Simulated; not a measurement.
Ag₂S:
```xyz
12
Lattice="4.1744 0.0000 0.0000 0.0000 7.2101 0.0000 -3.1605 0.0000 7.7267" Properties=species:S:1:pos:R:3 pbc="T T T"
Ag     1.2967     3.6053     1.9313
Ag    -0.2828     3.6048     5.7954
Ag     1.2974     0.0002     1.9321
Ag    -0.2835     7.2099     5.7946
Ag     1.9787     5.4078     4.2769
Ag    -0.9648     1.8023     3.4498
Ag    -2.5451     1.8028     7.3131
Ag     3.5590     5.4073     0.4136
S     -1.5890     5.4073     6.6722
S      2.6029     1.8028     1.0545
S      1.0227     1.8023     4.9179
S     -0.0087     5.4078     2.8088
```

This is the PBEsol-relaxed structure.

Problem. All from the unnamed program at the PBEsol level (PAW), unless another level is named. Predict the Bader charges.

Solution. Ag +0.28 to +0.30, S -0.58 e.

Space group P2₁/c (No. 14) as run, with the relaxed positions lying very close to the higher symmetry Cmcm. The workflow started from a Materials Project entry (that database holds measured and hypothetical structures alike); the Crystallography Open Database copy checked does not list a Cmcm form. COD files the formula under space group No. 4, 14, so this effectively Cmcm cell is another polymorph or a model. Its standing as an ambient phase is unchecked. The PBEsol relaxation kept the P2₁/c symmetry operations; whether a distortion lowers the energy is not shown. No spin polarisation was allowed.

Potentials: the later of the program's two PAW sets.
